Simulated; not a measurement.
Energies of structures of C at several levels, each column relative to the first row (rhombohedral graphite, R-3m, hR2, AFLOW prototype A_hR2_166_c (as in C)), in eV/atom. Geometries are relaxed with r2SCAN (plane waves to 500 eV, PAW, scalar-relativistic) unless a column says relaxed; all runs are the program, PAW (cutoffs: PBEsol, relaxed 420 eV). Columns compare only within themselves.

```json
[
 {"structure": "R-3m, hR2, AFLOW prototype A_hR2_166_c (as in C)", "r2SCAN": "0.000", "PBEsol, relaxed": "0.000"},
 {"structure": "Fd-3m, cF8, diamond type", "r2SCAN": "+0.114", "PBEsol, relaxed": "…"},
 {"structure": "P6₃/mmc, hP4, AFLOW prototype A_hP4_194_f (as in C)", "r2SCAN": "+0.142", "PBEsol, relaxed": "…"},
 {"structure": "P6₃/mmc, hP6, AFLOW prototype A_hP6_194_h (as in C)", "r2SCAN": "+0.430", "PBEsol, relaxed": "…"},
 {"structure": "Pm-3m, cP1, simple cubic type", "r2SCAN": "+2.92", "PBEsol, relaxed": "…"},
 {"structure": "Im-3m, cI2, bcc (W type)", "r2SCAN": "+4.62", "PBEsol, relaxed": "…"}
]
```

**Question.** Some entries are withheld; supply them.

**Answer.** 
- Fd-3m, cF8, diamond type, PBEsol, relaxed: +0.025
- P6₃/mmc, hP4, AFLOW prototype A_hP4_194_f (as in C), PBEsol, relaxed: +0.048
- P6₃/mmc, hP6, AFLOW prototype A_hP6_194_h (as in C), PBEsol, relaxed: +0.346
- Pm-3m, cP1, simple cubic type, PBEsol, relaxed: +2.60
- Im-3m, cI2, bcc (W type), PBEsol, relaxed: +4.23

At PBEsol, relaxed the lowest of those listed is still R-3m, hR2, AFLOW prototype A_hR2_166_c (as in C). Ordinary hexagonal graphite, which differs only in how the layers are stacked and is nearly equal in energy, is not listed. Against r2SCAN, PBEsol moves these energy differences by -0.39 to -0.08 eV/atom and the volumes by -5.4 % to +3.6 %.

Probably no minimum, since a slightly shaken restart fell lower: Pm-3m, cP1, simple cubic type (by 1.01 eV/atom, to C2/m). 1 run with a doubtful electronic state, a coarser numerical grid, an end not at rest or a source that can't be used is left out. 7 generated cells of layers, chains or molecules, poorly bound without dispersion, are left out. Each run could gain symmetry but not lose that of its start, so entries can be saddle points. From databases, or of a type measured for this composition: Fd-3m, cF8, diamond type; P6₃/mmc, hP4, AFLOW prototype A_hP4_194_f (as in C). R-3m, hR2 is rhombohedral graphite, also a known form of carbon; the others are generated cells (placed on structure types, drawn at random, substituted or restacked) that were not matched to a known phase here. Static energies at zero pressure. The runs use different k-meshes, so differences are rounded accordingly. No spin polarisation in the result. No dispersion correction is included, so spacings between layers, chains or molecules are soft and tend to come out too large.
